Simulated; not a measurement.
TiSiB (Cmcm), relaxed and computed with several functionals (plane waves, PAW).

```json
[
 {"functional": "PBE", "a (Å)": "[?]", "c (Å)": "[?]", "V (Å³/atom)": "[?]", "ΔH_f (eV/atom)": "[?]"},
 {"functional": "PBEsol", "a (Å)": "3.275", "c (Å)": "3.051", "V (Å³/atom)": "10.95", "ΔH_f (eV/atom)": "-0.76"},
 {"functional": "r²SCAN", "a (Å)": "3.298", "c (Å)": "3.055", "V (Å³/atom)": "11.08", "ΔH_f (eV/atom)": "-0.68"}
]
```

**Question.** Complete the blanks.

**Answer.** 
- PBE, a (Å): 3.309
- PBE, c (Å): 3.068
- PBE, V (Å³/atom): 11.22
- PBE, ΔH_f (eV/atom): -0.67

Typed or built starts, not in the databases checked: TiSiB, Cmcm (Si on 4c, B on 4c, Ti on 4c). All cells were relaxed under the symmetry of their starts (and spin orders); stability against distortions was not tested throughout. Rows with no word on spin ran without spin polarisation.

Potentials: the later of the program's two PAW sets.

The program is a plane-wave DFT code.

Formation energies count from the lowest solids of the elements computed at the same level, not from gases.
